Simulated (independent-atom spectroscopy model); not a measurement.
## Electron backscattering and penetration of Ho₈Sb₃O₈

Material: Ho₈Sb₃O₈, density 8.621 g/cm³ (from a DFT-relaxed cell). Monte Carlo simulation with 6000 electron tracks, free-atom Dirac elastic cross sections and the Joy-Luo stopping power; no straggling, secondaries or channelling.

Beam tilt 0° from the normal.

```
beam (keV)  backscatter coefficient  mean exit energy / beam energy  depth holding 99 % of tracks (nm)  median deposition depth (nm)  radius holding 90 % of exits (nm)
         2                     0.39                            0.72                                 40                            11                                 17
        10                     0.41                            0.74                                380                           110                                190
        15                     0.43                            0.74                                720                           210                                370
```

Run: 0.94 s of CPU time on 1 thread of Intel(R) Xeon(R) Processor @ 2.60GHz (shared host), peak memory 0.87 GiB.
